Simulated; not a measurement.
## MgNi₃Se₄ and its competing phases

The calculation used DFT PBE, scalar-relativistic, plane waves, PAW. Settings: cutoff 420 eV, Γ-centred meshes spaced at most about 0.3 Å⁻¹, and about 0.25 Å⁻¹ or finer for metals (2π included), Gaussian smearing. Cells run with spin keep no moment; the others have no spin polarisation.

The zero of energy is the elements' standard structures at the same level; no fitted shifts are applied.

These are static total energies at zero pressure. No Hubbard U is applied to the 3d shell of Ni. The reference form of Se is held partly by dispersion forces, which this level lacks.

The competitors are the elements and 8 reference phases of this chemical system (from databases or known types, among them MgSe, MgSe2, Ni3Se2, Ni3Se4, NiSe, NiSe2), relaxed at the same level; some compounds that the Crystallography Open Database lists aren't among them, so the margin is a lower bound.

The candidate was reached from: Mg and Ni ordered on rock salt sites.

```xyz
8
Lattice="5.1172 0.0000 0.0000 0.0000 5.1172 0.0000 0.0000 0.0000 5.1172" Properties=species:S:1:pos:R:3 pbc="T T T"
Mg    2.5586    2.5586    2.5586
Ni    0.0000    0.0000    2.5586
Ni    2.5586    0.0000    0.0000
Ni    0.0000    2.5586    0.0000
Se    2.5586    2.5586    0.0000
Se    0.0000    2.5586    2.5586
Se    2.5586    0.0000    2.5586
Se    0.0000    0.0000    0.0000
```

Task: Into what would it decompose?

Result: Its formation energy is -0.324 eV/atom. The lowest competing mixture at this composition is this:

```json
{"phase": "MgSe", "space group": "P6_3mc (No. 186)", "source": "Materials Project", "share of atoms": "0.2500", "ΔE_f (eV/atom)": "-1.261"}
{"phase": "Ni3Se2", "space group": "R32 (No. 155)", "source": "COD", "share of atoms": "0.3125", "ΔE_f (eV/atom)": "-0.263"}
{"phase": "Ni3Se4", "space group": "Fd-3m (No. 227)", "source": "Materials Project", "share of atoms": "0.4375", "ΔE_f (eV/atom)": "-0.307"}
```

The mixture lies at -0.532 eV/atom, and the candidate lies at least 0.21 eV/atom above it. The candidate matches no cell in the subsets of the Crystallography Open Database and the Materials Project at hand. A phase this far over the hull is unlikely to be made.
